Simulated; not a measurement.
Starting cell, HfS$_{2}$ (CdI2 type):

```
HfS2
1.0
    7.21151     0.00000     0.00000
   -1.80288     3.12267     0.00000
    0.00000     0.00000     5.76790
Hf S
2 4
Cartesian
  0.00000   0.00000   0.00000
  3.60575   0.00000   0.00000
  0.00000   2.08178   1.45652
  3.60575   2.08178   1.45652
  1.80288   1.04089   4.31137
  5.40863   1.04089   4.31137
```

In this cell atom 2 (Hf, nearest neighbour S at 2.541 Å; its periodic images, 3.6 Å or more away, move with it) is moved by s along Cartesian z, unit vector (0.000, 0.000, 1.000); all other atoms and the cell stay fixed.

Method: PBE-D3(BJ) (plane waves to 420 eV, PAW, scalar-relativistic). k mesh 9×9×5 (Γ-centred), Fermi-Dirac smearing 0.05 eV. The energy includes the smearing's −TS. HfS2 is run without spin polarisation. HfS2 was relaxed with its symmetry unable to fall. Spin-orbit coupling is left out, though Hf is heavy. The PAW data are the program's earlier set. ΔE is measured from the undisplaced structure.

| s (Å) | ΔE (meV/cell) |
|---|---|
| -0.250 | 353 |
| -0.200 | 225 |
| -0.150 | withheld |
| -0.100 | 56 |
| -0.050 | 14 |
| 0.000 | 0 |
| 0.050 | 14 |
| 0.100 | 56 |
| 0.150 | withheld |
| 0.200 | 225 |
| 0.250 | 353 |

Q: Fit an even polynomial form (powers 2, 4) to the given rows and predict ΔE at s = -0.150.

A: Least squares on the 9 given rows: ΔE = (5586)·s² + (984.8)·s⁴, in meV/cell with s in Å; root-mean-square residual 0.0 meV/cell. At -0.150 the fit gives 126 meV/cell; the calculation gives 126 meV/cell, the same to the digits shown. The quadratic term alone would give 126 meV/cell.

(For displaced atoms, the force is minus the slope of the energy, and its curvature is a force constant, which sets phonon frequencies.)
